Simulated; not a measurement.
A starting guess for NaI:

```yaml
crystal:
  lattice:
    - [0.00000, 3.23640, 3.23640]
    - [3.23640, 0.00000, 3.23640]
    - [3.23640, 3.23640, 0.00000]
  atoms:
    - { symbol: Na, position: [0.00000, 0.00000, 0.00000] }
    - { symbol: I, position: [0.50000, 0.50000, 0.50000] }
```

### Question
What pressure does the unnamed program at the PBEsol level (PAW) find here?

### Answer
-0.5 GPa.

### Question
Cell and atoms are relaxed under the start's symmetry. What changes?

### Answer
The volume shrinks by 3.3 % and the energy changes by -2 meV/atom; space group Fm-3m. Structure at the end of this first relaxation, on a coarse k-mesh:
```yaml
crystal:
  lattice:
    - [0.00000, 3.20028, 3.20028]
    - [3.20028, 0.00000, 3.20028]
    - [3.20028, 3.20028, 0.00000]
  atoms:
    - { symbol: Na, position: [0.00000, 0.00000, 0.00000] }
    - { symbol: I, position: [0.50000, 0.50000, 0.50000] }
```

Symmetry was held in the PBEsol relaxation. Spin–orbit coupling is left out wherever it is not named.

Potentials: the later of the program's two PAW sets.
